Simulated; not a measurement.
A starting guess for Sn₅Se₈:

```xyz
13
Lattice="7.6220 0.0000 0.0000 -3.8110 6.6008 0.0000 0.0000 0.0000 7.4570" Properties=species:S:1:pos:R:3 pbc="T T T"
Sn     0.0000     0.0000     0.0000
Se     1.9055     1.1001     1.5300
Se     3.8110     2.2003     5.9270
Sn     1.9055     3.3004     0.0000
Se     3.8110     4.4006     1.5300
Se    -1.9055     5.5007     5.9270
Sn     3.8110     0.0000     0.0000
Se     5.7165     1.1001     1.5300
Se     0.0000     2.2003     5.9270
Sn    -1.9055     3.3004     0.0000
Se     0.0000     4.4006     1.5300
Se     1.9055     5.5007     5.9270
Sn     0.0000     0.0000     3.7285
```

**Question.** What pressure and largest force component does plane-wave PAW PBE find here?

**Answer.** 6.1 GPa and 1.41 eV/Å.

**Question.** Cell and atoms are relaxed under the start's symmetry. What changes?

**Answer.** The volume grows by 4.7 % and the energy changes by -80 meV/atom; space group P-3m1. Structure at the end of this first relaxation, on a coarse k-mesh:
```xyz
13
Lattice="7.9095 0.0000 0.0000 -3.9547 6.8498 0.0000 0.0000 0.0000 7.2520" Properties=species:S:1:pos:R:3 pbc="T T T"
Sn     0.0000     0.0000     0.0000
Se     1.9423     1.1214     1.6464
Se     3.9547     2.2833     5.6673
Sn     1.9774     3.4249     0.0000
Se     3.9547     4.6070     1.6464
Se    -2.0124     5.7284     5.6056
Sn     3.9547     0.0000     0.0000
Se     5.9672     1.1214     1.6464
Se     0.0000     2.2428     5.6056
Sn    -1.9774     3.4249     0.0000
Se     0.0000     4.5665     1.5847
Se     2.0124     5.7284     5.6056
Sn     0.0000     0.0000     3.6260
```

The start of the workflow was typed in or built on a structure type; neither database checked (COD, Materials Project) lists it. Its standing as an ambient phase is unchecked. Symmetry was held in the PBE relaxation; whether a distortion lowers the energy is not shown. Spin–orbit coupling is left out wherever it is not named.

Potentials: the earlier of the program's two PAW sets.
